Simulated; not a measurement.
# AgMoSe2, settings compared

The command:

```bash
dft run input.yaml --threads 1 --pin off --max-ram 2560MiB --backend cpu --events-out ev --progress --plain --runs-dir out
```

input.yaml:

```yaml
crystal:
  lattice:
    - [3.7558888, 0.0, 0.0]
    - [-1.8779444, 3.25269515, 0.0]
    - [-1.8779444, 1.08423205, 7.19768093]
  atoms:
    - { symbol: Se, position: [0.14, 0.86, 0.42] }
    - { symbol: Mo, position: [0.73, 0.27, 0.19] }
    - { symbol: Ag, position: [0.27, 0.73, 0.81] }
    - { symbol: Se, position: [0.0, 0.0, 0.0] }
  symmetry: { tolerance: 0.0003 }
kpoints:
  mp_grid: { grid: [6, 6, 6], shift: [0, 0, 0] }
magnetization:
  spin_polarized: false
scf:
  occupations: { method: fermi_dirac, width: 0.0213 }
hamiltonian:
  pseudopotentials: { kind: paw }
  xc: r2scan
basis:
  ecutwfc: 500
output:
  forces: true
  stress: true
  eigenvalues: true
relax:
  max_steps: 40
  cell: {}
```

Origin of the cell: a known structure type with other elements, at an estimated volume, so it need not be a known compound.

Output of this run (shortened):

```
Warning: crystal.lattice misses the space group found at crystal.symmetry.tolerance 3.0e-4 in a digit that the deck types, which is why this is a warning: making the lattice exact moves one o […]
Pseudopotentials: kind: paw
Pseudopotential: Se, paw, valence charge 16, recommended cutoff 500 eV (meta_gga), Se.paw
Pseudopotential: Mo, paw, valence charge 14, recommended cutoff 500 eV (meta_gga), Mo.paw
Pseudopotential: Ag, paw, valence charge 19, recommended cutoff 500 eV (meta_gga), Ag.paw
Functional definition: r2SCAN
  exchange = r2scan_x(k0 = k0, k1 = k1, a1 = a1)
  correlation = r2scan_c
Crystal: 4 atoms, lattice volume = 87.932 Å³
Basis set: ecut = 500 eV, 2241 PW (Γ), exchange–correlation on 120×120×240 points (64 copies of the dense FFT grid, shifted against one another)
Bands: 39, of which v1, the nominal top of the filled ones, is band 33 counted from 1 (32 counted from 0)
[… 12 lines left out …]
Initial density: superposition of atomic densities (neutral atoms: chi_scale 0, normalization atom), corrected by the library's trained network
Functional: x = r2scan, c = r2scan; τ floored in thin density (d = 2e-4 eV/Å³)
SCF iter   1: F=—  HF=-23527.404736 eV  Δρ=1.05e-2  dr2=7.75e-2  dr2_τ=4.28e-2
SCF iter   2: F=—  HF=-23527.446354 eV  Δρ=6.58e-3  dr2=2.99e-2  dr2_τ=4.15e-3  defer=36
SCF iter   3: F=—  HF=-23527.438025 eV  Δρ=1.99e-3  dr2=2.74e-3  dr2_τ=2.10e-4  defer=36
SCF iter   4: F=—  HF=-23527.437591 eV  Δρ=4.58e-4  dr2=1.23e-4  dr2_τ=1.39e-5  defer=36
SCF iter   5: F=—  HF=-23527.437635 eV  Δρ=1.31e-4  dr2=2.37e-5  dr2_τ=1.50e-6  defer=36
SCF iter   6: F=—  HF=-23527.437613 eV  Δρ=5.94e-5  dr2=6.82e-6  dr2_τ=1.04e-7  defer=36
SCF iter   7: F=—  HF=-23527.437613 eV  Δρ=1.61e-5  dr2=9.23e-7  dr2_τ=8.51e-9  defer=36
SCF iter   8: F=-23527.437613 eV  HF=-23527.437613 eV  Δρ=4.67e-6  dr2=1.18e-8  dr2_τ=1.27e-9
relax step   1: F+E_penalty+E_count = -23527.437613 eV  Δ(F+E_penalty+E_count) = +0.000e0 eV  max|allowed force component| = 2.256e0 eV/Å  Δτ_max = 0.0000 Å  P = -1.723 GPa  Ω = 87.932 Å³  (8 […]
relax step   2: F+E_penalty+E_count = -23527.983045 eV  Δ(F+E_penalty+E_count) = -5.454e-1 eV  max|allowed force component| = 1.238e0 eV/Å  Δτ_max = 0.1915 Å  P = +0.054 GPa  Ω = 85.033 Å³  e […]
relax step   3: F+E_penalty+E_count = -23528.419653 eV  Δ(F+E_penalty+E_count) = -4.366e-1 eV  max|allowed force component| = 6.526e-1 eV/Å  Δτ_max = 0.1974 Å  P = +0.375 GPa  Ω = 82.181 Å³ […]
relax step   4: F+E_penalty+E_count = -23528.758762 eV  Δ(F+E_penalty+E_count) = -3.391e-1 eV  max|allowed force component| = 7.834e-1 eV/Å  Δτ_max = 0.0866 Å  P = -0.450 GPa  Ω = 79.909 Å³ […]
relax step   5: F+E_penalty+E_count = -23528.973944 eV  Δ(F+E_penalty+E_count) = -2.152e-1 eV  max|allowed force component| = 2.639e-1 eV/Å  Δτ_max = 0.0805 Å  P = +2.253 GPa  Ω = 77.646 Å³ […]
[… 9 lines left out …]
relax step  15: F+E_penalty+E_count = -23529.073947 eV  Δ(F+E_penalty+E_count) = -8.914e-4 eV  max|allowed force component| = 1.329e-2 eV/Å  Δτ_max = 0.0132 Å  P = +0.080 GPa  Ω = 83.978 Å³ […]
relax step  16: F+E_penalty+E_count = -23529.074413 eV  Δ(F+E_penalty+E_count) = -4.657e-4 eV  max|allowed force component| = 1.217e-2 eV/Å  Δτ_max = 0.0140 Å  P = +0.056 GPa  Ω = 84.535 Å³ […]
relax step  17: F+E_penalty+E_count = -23529.074590 eV  Δ(F+E_penalty+E_count) = -1.769e-4 eV  max|allowed force component| = 4.115e-3 eV/Å  Δτ_max = 0.0082 Å  P = +0.027 GPa  Ω = 84.882 Å³ […]
relax step  18: F+E_penalty+E_count = -23529.074605 eV  Δ(F+E_penalty+E_count) = -1.496e-5 eV  max|allowed force component| = 1.596e-3 eV/Å  Δτ_max = 0.0070 Å  P = +0.005 GPa  Ω = 85.174 Å³ […]
relax step  19: F+E_penalty+E_count = -23529.075047 eV  Δ(F+E_penalty+E_count) = -4.426e-4 eV  max|allowed force component| = 1.590e-3 eV/Å  Δτ_max = 0.0000 Å  P = +0.008 GPa  Ω = 85.174 Å³  stress off target by 1.00e-2 GPa […]
SCF 19 converged in 6 iterations: F = -23529.075047 eV  dr2 = 3.92e-11
basis re-selected at this cell: Δ(F+E_penalty+E_count) = -4.426e-4 eV, ΔP = +0.003 GPa vs the last step (what re-selecting the basis moved, of the pressure what is left beyond the Pulay corre […]
SCF converged after 6 iterations
Free energy (F): -23529.075047 eV
Harris-Foulkes:  -23529.075047 eV  (|F-HF|=2.18e-11)
Internal energy: -23529.073533 eV  (E = F + TS)
E sigma→0 (E₀):  -23529.074290 eV
Entropy (-TS):   -0.001515 eV (-0.379 meV/atom)
Fermi energy:    12.002283 eV
--- Per-component energies (eV) ---
  E_band       = -1220.541392
  E_kinetic    = 1207.320515
  E_local      = -8778.083705  (includes V_loc(G=0)·N_el)
  E_nonlocal   = -963.992492
  E_hartree    = 4079.656755
  E_xc         = -552.727809
  E_vxc        = -729.454004  (∫ρ·V_xc dr)
  E_paw        = -10991.945662  (= ΣΔE_a)
  E_vpaw       = -161.869633  (= ΣTr[D̂ρ^β])
  E_aug_tail   = -0.000338  (compensation charges beyond the density's cutoff)
  E_vtau       = 46.224409  (kinetic-family band-sum trace: ∫τ·v_τ [+ j·A + Jᵃ·Aᵃ] dr)
  E_ewald      = -7525.040741
  E_core_change = -4.260055  (= ΣΔE_core)
  E_smearing   = -0.001515  (= −TS)
  Σ components = -23529.075047   (vs F -23529.075047, Δ=0.00e0)
--- Forces (eV/Å), atoms counted from 1 ---
  atom   1  Se     0.000000     0.000000     0.000560
  atom   2  Mo    -0.000000     0.000000     0.001591
  atom   3  Ag     0.000000    -0.000000    -0.001584
  atom   4  Se     0.000000    -0.000000    -0.000565
  max |Σ_I F_I| component: 1.60e-6 eV/Å
--- Stress (GPa, compression-positive) ---
        0.010033      -0.000000       0.000000
        0.000000       0.010033      -0.000000
        0.000000      -0.000000       0.004939
  P = ⅓ Tr σ = 0.0083 GPa (0.083 kbar)
--- Relaxed structure (17 steps of the walk, 16 accepted, 2 SCFs on fresh bases) ---
  F+E_penalty+E_count = -23529.075047 eV   max|allowed force component| = 1.590e-3 eV/Å   (the final SCF, on the basis selected at the relaxed cell)
  cell:  # Å, volume = 85.1741 Å³
    - [3.253567, 0.0, 0.0]
    - [-1.626783, 2.817671, -6.524e-8]
    - [-1.626783, 0.939224, 9.290898]
  atoms:
    - { symbol: Se, position: [0.137103, 0.862897, 0.411309] }
    - { symbol: Mo, position: [0.743594, 0.256406, 0.230782] }
    - { symbol: Ag, position: [0.242894, 0.757106, 0.728682] }
    - { symbol: Se, position: [0.016409, -0.016409, 0.049227] }
```

The same input was run again with these changes:

1. `scf.occupations.width` 0.0213 → default; `scf.occupations.method` fermi_dirac → tetrahedron_uncorrected; `basis.xc_grid` default → 4
2. `accuracy` default → high
3. `scf.mixing.preconditioner` default → none; `scf.algorithm` default → density_mixing

| run | end | SCF iterations | volume (Å³/atom) | max force component (eV/Å) | moment (μB) | ΔE(σ→0) (meV/atom) |
| --- | --- | --- | --- | --- | --- | --- |
| base | converged | 153 | 21.29 | 0.002 | – | 0 |
| 1 | converged | 236 | 21.03 | 0.002 | – | 25.64 |
| 2 | converged | 152 | 21.29 | 0.002 | – | 0.00 |
| 3 | cut by time | 112 | – | – | – | – |

Energies are compared only where functional, datasets, charge and starting cell are the same.

Caveats of the base run: no moments, though an odd count or open d shells may carry them; the k mesh is coarse if the cell is a metal; the relaxation held the start's symmetry, so the end may be a saddle point.

Run 1: forces and stress under tetrahedra may miss the slope of the energy.

The base run ran for 8.5 min on 1 thread of Arm Neoverse V2, on a shared host, peak memory 0.62 GiB, from the program's own first density.
